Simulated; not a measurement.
Volume from LDA minus that from r²SCAN+D4 (% of the latter), each on its own relaxed cell (plane waves, PAW; no spin–orbit coupling, no Hubbard U), by class (classes overlap):

| class | phases | mean | median | mean absolute | 10th percentile | 90th percentile | share above zero (%) |
|---|---|---|---|---|---|---|---|
| halides | 14 | -8.8 | -8.1 | 8.8 | -12.0 | -5.6 | 0 |
| layered and molecular crystals | 27 | -7.0 | -6.9 | 7.0 | -10.4 | -2.6 | 4 |
| crystals with elements from indium on | 21 | -8.0 | -8.1 | 8.0 | -11.3 | -5.9 | 0 |
| all crystals | 43 | -6.2 | -6.4 | 6.2 | -10.7 | -1.9 | 2 |

Some cases that may be named, with their rank among the 43 from the lowest: Ca, bcc (W type) -12.5 % (rank 2); SnCl2, Pnma (Sn on 4c, Cl on 4c, Cl on 4c) -11.3 % (rank 4); Si2H2O3, R-3 (Pearson symbol hR28) -6.4 % (rank 22); PbO, P4/nmm (Pb on 2c, O on 2a) -6.4 % (rank 23); GaN, P6_3/mmc (Ga on 2d, N on 2b) -0.3 % (rank 42); C, P6/mmm (C on 2c) 0.1 % (rank 43).

The phases are those computed here (of each formula those with measured values and the lowest at some level), not a balanced benchmark, and neither functional is the truth. Pairs that end in unlike spin orders or unlike minima (c/a over 6 % apart, 30 % for weakly bound crystals), magnets with 4f shells, solids of gases and phases set aside for tests are left out.

1 hold 4f electrons in the valence, where a lower state may exist. 29 are weakly bound layers, chains or molecules.

Not the usual ambient phase: Ca, bcc (W type); GaN, P6_3/mmc (Ga on 2d, N on 2b); C, P6/mmm (C on 2c). Standing as an ambient phase not checked: SnCl2, Pnma (Sn on 4c, Cl on 4c, Cl on 4c); Si2H2O3, R-3 (Pearson symbol hR28). Weakly bound layers, chains or molecules computed without a dispersion correction, so cells and soft constants are ill determined: SnCl2, Pnma (Sn on 4c, Cl on 4c, Cl on 4c) with LDA; Si2H2O3, R-3 (Pearson symbol hR28) with LDA; PbO, P4/nmm (Pb on 2c, O on 2a) with LDA; GaN, P6_3/mmc (Ga on 2d, N on 2b) with LDA; C, P6/mmm (C on 2c) with LDA. Unstable at this level: C, P6/mmm (C on 2c) with LDA; C, P6/mmm (C on 2c) with r²SCAN+D4. All cells were relaxed under the symmetry of their starts (and spin orders); stability against distortions was not tested throughout. Spin–orbit coupling is left out wherever it is not named.

Potentials: the later of the program's two PAW sets.

The program is a plane-wave DFT code.
